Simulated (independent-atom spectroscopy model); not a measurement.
Simulated survey. Each area is atoms × Dirac-Hartree-Slater cross section × dipole angular factor (unpolarised light) × TPP-2M mean free path, with flat transmission and tabulated elemental binding energies, so there are no chemical shifts. The TPP-2M gap parameter is set to 0, which shortens the paths if the solid is an insulator. At this photon energy non-dipole terms are ignored and TPP-2M is extrapolated. Listed are full shells bound by more than 14 eV, with kinetic energy above 150 eV and area above 1 % of the strongest (a doublet is listed only if both partners pass the cuts on binding and kinetic energy, and then whole if its stronger partner passes 1 %); Auger lines and the 2s levels of N, O and F are left out, and shallow levels are bands in real solids. Conditions: photon energy 9251.7 eV, 54.7° between source and analyser; density 5.087 g/cm³.

Task: Every element of the compound shows at least one peak. Which elements are present, and in what ratio?

```
binding energy (eV)  relative intensity
               26.7                 3.4
               33.6                 2.2
               57.3                 2.7
              196.3                13.0
              206.1                 9.9
              230.9                 6.5
              359.2                26.0
              412.4                15.6
              506.8                15.2
             1303.0                 7.0
             1589.0                58.5
             1639.0                43.9
             2024.0               100.0
             2264.0                57.1
             2472.0                75.7
             2491.0                48.1
```

In this model the signal per atom, relative to the largest, is 1.00 for the peak at 2024.0, 0.379 for the peak at 2472.0, 0.139 for the peak at 1303.0.

Result: Lu₂MgS₄. Assignments: 26.7 Lu 5p3/2, 33.6 Lu 5p1/2, 57.3 Lu 5s, 196.3 Lu 4d5/2, 206.1 Lu 4d3/2, 230.9 S 2s, 359.2 Lu 4p3/2, 412.4 Lu 4p1/2, 506.8 Lu 4s, 1303.0 Mg 1s, 1589.0 Lu 3d5/2, 1639.0 Lu 3d3/2, 2024.0 Lu 3p3/2, 2264.0 Lu 3p1/2, 2472.0 S 1s, 2491.0 Lu 3s. Intensity over signal per atom gives Lu 100.0/1.00 ≈ 100, S 75.7/0.379 ≈ 200, Mg 7.0/0.139 ≈ 50, in the ratio 2 : 4 : 1.
